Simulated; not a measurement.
Given:

Ag:
```
Ag
1.0
    5.16245     0.00000     0.00000
    0.00000     5.16245     0.00000
    0.00000     0.00000     5.16245
Ag
8
Direct
  0.00000   0.00000   0.00000
  0.50000   0.50000   0.50000
  0.25000   0.00000   0.50000
  0.75000   0.00000   0.50000
  0.50000   0.25000   0.00000
  0.50000   0.75000   0.00000
  0.00000   0.50000   0.25000
  0.00000   0.50000   0.75000
```

This is the PBEsol-relaxed structure.

Q: All from PBEsol in a plane-wave PAW code, unless another level is named. Give the bulk modulus (Birch–Murnaghan fit).

A: 110 GPa.

Q: Give the elastic constants (relaxed ions, GPa).

A: C11 = 206, C12 = 62.3, C44 = -17.2.

Space group Pm-3n (A15 (β-W type)). The start of the workflow was typed in or built on a structure type; neither database checked (COD, Materials Project) lists it. It is not the phase usual at ambient conditions (space group No. 225). The PBEsol relaxation kept the symmetry of its start. At this level the phase is mechanically unstable. No spin polarisation was allowed. As this level gives no gap, shear constants depend on the k-mesh and smearing (Fermi–Dirac, 0.1 eV here).

Potentials: the earlier of the program's two PAW sets. The files were generated under PBE; for other functionals the program regenerates the frozen cores, and for LDA and PBEsol the local potential too.
